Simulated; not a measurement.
Data:

InP:
Space group P6₃mc (No. 186); a = 4.1526 Å, b = 4.1526 Å, c = 13.5970 Å, α = 90.00°, β = 90.00°, γ = 120.00°

| atom | site | symmetry | x | y | z |
|---|---|---|---|---|---|
| In | 2b | 3m. | 0.6667 | 0.3333 | 0.0000 |
| P | 2b | 3m. | 0.6667 | 0.3333 | 0.1877 |
| In | 2a | 3m. | 0.0000 | 0.0000 | 0.2501 |
| P | 2a | 3m. | 0.0000 | 0.0000 | 0.4372 |

This is the PBEsol-relaxed structure.

Problem. All from the unnamed program at the PBEsol level (PAW), unless another level is named. Give the Born charges (a third of the trace).

Solution. In +2.47 to +2.48, P -2.48 to -2.47 e.

Problem. And the electronic dielectric constant ε∞ (DFPT)?

Solution. 11.2 (xx = yy), 11.2 (zz).

Space group P6_3mc. The start of the workflow was typed in or built on a structure type; the Crystallography Open Database copy checked does not list it. It is not the phase usual at ambient conditions (space group No. 216). Symmetry was held in the PBEsol relaxation; whether a distortion lowers the energy is not shown. Spin–orbit coupling is left out wherever it is not named.

Potentials: the earlier of the program's two PAW sets. The files were generated under PBE; for other functionals the program regenerates the frozen cores, and for LDA and PBEsol the local potential too.
